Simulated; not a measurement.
A starting guess for InP:

```
CELL_PARAMETERS angstrom
      3.97083     0.00000     0.00000
     -1.98542     3.43884     0.00000
      0.00000     0.00000     5.53437
ATOMIC_POSITIONS crystal
  In 0.00000 0.00000 0.00000
  In 0.00000 0.00000 0.50000
  P  0.33333 0.66667 0.25000
  P  0.66667 0.33333 0.75000
```

Problem. What pressure does the unnamed program at the r²SCAN level (PAW) find here?

Solution. 15.6 GPa.

Problem. Cell and atoms are relaxed under the start's symmetry. What changes?

Solution. The volume grows by 11.5 % and the energy changes by -300 meV/atom; space group P6_3/mmc. Structure at the end of this first relaxation, on a coarse k-mesh:
```
CELL_PARAMETERS angstrom
      3.84419     0.00000     0.00000
     -1.92210     3.32917     0.00000
      0.00000     0.00000     6.58360
ATOMIC_POSITIONS crystal
  In 0.00000 0.00000 0.00000
  In 0.00000 0.00000 0.50000
  P  0.33333 0.66667 0.25000
  P  0.66667 0.33333 0.75000
```

The start of the workflow was typed in or built on a structure type; neither database checked (COD, Materials Project) lists it. It is not the phase usual at ambient conditions (space group No. 216). The cell was relaxed with r²SCAN under the symmetry of its start; whether a distortion lowers the energy is not shown.

Potentials: the later of the program's two PAW sets.
